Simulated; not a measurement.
An unreduced description of a crystal follows.

```xyz
8
Lattice="-4.1229 3.1044 -1.1808 3.7118 3.7236 -3.1706 -3.6203 2.6195 -4.2103" Properties=species:S:1:pos:R:3 pbc="T T T"
Al    -1.9979     5.5101    -6.3153
Al    -2.3216     8.1010    -6.7837
Al    -3.2531     3.1960    -4.5580
Al    -0.6553     3.5872    -4.1896
N     -3.5140     6.6016    -6.7415
N     -0.8055     7.0095    -6.3575
N     -5.9083     5.1452    -5.3104
N     -2.1230     4.7423    -4.6180
```

Q: Determine the space group and list the independent atoms.

A: Tetragonal, point group 4/mmm, Pearson symbol tP8; the primitive cell holds 8 atoms. Sites, in one of the equivalent choices of origin:

Space group P4₂/mnm (No. 136); a = 5.2943 Å, b = 5.2943 Å, c = 3.1090 Å, α = 90.00°, β = 90.00°, γ = 90.00°

```csv
atom,site,symmetry,x,y,z
Al,4g,m.2m,0.1772,0.1772,0.5000
N,4f,m.2m,0.3153,0.3153,0.0000
```

The structure was relaxed: PBEsol, not spin-polarised, no dispersion term. These elements were put into this structure type; it need not be a real phase. Analysis: spglib and pymatgen, 0.01 Å.
